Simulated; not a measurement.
In the unnamed program at the PBEsol level (PAW), Si3N4 in the hexagonal phase (P6_3/m; Si on 6h, N on 2c, N on 6h) relaxes to a = 7.625 Å, c = 2.910 Å. Si has 4 nearest neighbours from 1.73 Å (tetrahedral); N on 2c has 3 nearest neighbours from 1.73 Å (trigonal planar); N on 6h has 3 nearest neighbours from 1.74 Å (trigonal planar). Its formation energy from the elements is -1.21 eV/atom, with no fitted shifts.

It is gapped at this level: 4.19 eV (indirect). The valence maximum lies on the Γ–A line, 33 % of the way from Γ and the conduction minimum at Γ. The screened hybrid HSE06 puts the gap at 5.76 eV. Electrons at the band edge weigh 0.22, 1.4, 1.4 mₑ (principal values). The hole mass is 0.82, 0.82, 1.8 mₑ (principal values).

The bulk modulus is 241 GPa. The relaxed-ion elastic constants in GPa are C11 = 407, C12 = 190, C13 = 113, C33 = 532, C44 = 96.6. The elastic constants imply a Debye temperature near 924 K. Perturbation theory gives ε∞ = 4.29 (xx = yy), 4.37 (zz). Letting the ions move raises it to ε0 = 8.28 (xx = yy), 8.24 (zz). Born charges are Si +3.37, N -2.55 to -2.52 e. Without the LO–TO term the highest mode at Γ lies at 1040 cm^-1.

Symmetry was held in the PBEsol relaxation. The references are the lowest solids computed at this level, not always the standard phases (solids in place of the gases).

Potentials: the later of the program's two PAW sets.
